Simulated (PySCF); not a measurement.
A molecule, run as a closed-shell singlet (which need not be its ground state), has these computed properties:

```
Item                                                                                                  Result
------------------------------------------------------------------------------------------------  ----------
dipole moment (M06-2X/def2-TZVPD, PySCF; gas phase, geometry PBE0-D3(BJ)/def2-TZVP)                   5.37 D
mean static polarisability (PBE0/def2-TZVPD, PySCF; gas phase, geometry PBE0-D3(BJ)/def2-TZVP)    95.6 bohr³
highest occupied level (PBE/def2-TZVPD, PySCF; gas phase, geometry PBE0-D3(BJ)/def2-TZVP)           -4.94 eV
dipole moment (PBE/def2-TZVPD, PySCF; gas phase, geometry PBE0-D3(BJ)/def2-TZVP)                      4.56 D
mean static polarisability (PBE/def2-TZVPD, PySCF; gas phase, geometry PBE0-D3(BJ)/def2-TZVP)     95.5 bohr³
orbital gap (PBE0/def2-TZVPD, PySCF; gas phase, geometry PBE0-D3(BJ)/def2-TZVP)                      1.78 eV
highest occupied level (PBE0/def2-TZVPD, PySCF; gas phase, geometry PBE0-D3(BJ)/def2-TZVP)          -5.79 eV
dipole moment (PBE0/def2-TZVPD, PySCF; gas phase, geometry PBE0-D3(BJ)/def2-TZVP)                     5.22 D
mean static polarisability (M06-2X/def2-TZVPD, PySCF; gas phase, geometry PBE0-D3(BJ)/def2-TZVP)  94.7 bohr³
```

Question: Identify it.
(A) CdF2 (SMILES [F][Cd][F])
(B) CdCl (SMILES [Cl][Cd], multiplicity 2)
(C) CdTe (SMILES [Cd]=[Te])
(D) CdS (SMILES [S]=[Cd])

Answer: C, CdTe (SMILES [Cd]=[Te]). The others differ: CdS (SMILES [S]=[Cd]) has mean static polarisability 67.0 bohr³ (PBE/def2-TZVPD, PySCF; gas phase, geometry B3LYP-D3(BJ)/def2-TZVPD) and mean static polarisability 66.8 bohr³ (M06-2X/def2-TZVPD, PySCF; gas phase, geometry r2SCAN-D4/def2-TZVPD); CdCl (SMILES [Cl][Cd], multiplicity 2) has mean static polarisability 56.0 bohr³ (PBE/def2-TZVPD, PySCF; gas phase, geometry r2SCAN-D4/def2-TZVPD) and dipole moment 3.27 D (PBE/def2-TZVPD, PySCF; gas phase, geometry r2SCAN-D4/def2-TZVPD); CdF2 (SMILES [F][Cd][F]) has dipole moment 0.00 D (M06-2X/def2-TZVPD, PySCF) and mean static polarisability 24.1 bohr³ (M06-2X/def2-TZVPD, PySCF).
